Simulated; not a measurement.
## Several inputs for CaAlSiHO5

Cell: a COD entry, ions relaxed with PBE at fixed cell.

Space group P2_12_12_1 (No. 19); a = 5.6830, b = 7.0550, c = 8.5420 Å.

```csv
site,Wyckoff,site symmetry,x,y,z
Ca,4a,1,0.0292,0.3629,0.6647
Al,4a,1,0.7436,0.2609,0.9954
Si,4a,1,0.5122,0.6202,0.8105
H,4a,1,0.0197,0.5255,0.9933
O17,4a,1,0.4895,0.4287,0.9295
O21,4a,1,0.5739,0.7891,0.9334
O25,4a,1,0.2657,0.6482,0.7111
O29,4a,1,0.7433,0.6122,0.6933
O33,4a,1,0.0047,0.3976,0.9349
```

One atom of each set is listed.

Reference run. Level of theory: DFT, PBE, plane waves and PAW, scalar-relativistic, 420 eV cutoff, Γ-centred 4×3×3 k-points, Fermi–Dirac smearing 0.02 eV.

It gives V_zz (10²¹ V/m²) O33 7.47 (η 0.64), Ca -2.69 (η 0.14), Al 2.46 (η 0.93), among others. Each of these runs changes the input as listed (caps on SCF iterations aside):

A. scf.initial_density.chi_scale: not typed → 0.0; basis.ecutwfc: not typed → 400 eV; accuracy: not typed → medium
B. scf.occupations.width: 0.02 → 0.01
C. scf.occupations.method: fermi_dirac → gaussian; scf.occupations.width: 0.02 → 0.2
D. scf.initial_density.chi_scale: not typed → 0.0; total_charge: not typed → -1; basis.ecutwfc: not typed → 400 eV

Question: How does each run end, and how far do the gradients move?

Answer: 

| run | O33 V_zz (η) | Ca V_zz (η) | Al V_zz (η) | largest change of a gradient tensor, all atoms | note |
| --- | --- | --- | --- | --- | --- |
| A | 7.47 (0.64) | -2.69 (0.14) | 2.46 (0.93) | 0.01 | converged; cutoff below the recommended one |
| B | 7.47 (0.64) | -2.69 (0.14) | 2.46 (0.93) | 0.00 | converged |
| C | 7.47 (0.64) | -2.69 (0.14) | 2.46 (0.93) | 0.00 | converged |
| D | 7.45 (0.62) | -2.69 (0.12) | 2.37 (0.94) | 0.23 | converged; cutoff below the recommended one; cell charge -1 on a uniform background; no gap left; odd number of electrons without spin polarisation |

Run D moves them most, on O29 (V_zz from 6.24 to 6.02); against its own size the tensor moves most on Si among sites above 0.3 (by 0.11, V_zz from 2.07 to 1.99).

Run times: 5 timed runs behind this (inputs of 36 atoms) needed 1.8 to 7.3 min of wall time each (median 2.1 min), on one thread of Arm Neoverse V1. Launch command: `dft run input.yaml --threads 1 --pin off --max-ram 3072MiB --backend cpu --events-out ev --progress --plain --runs-dir out`. The hosts were shared, and the program was a development build.
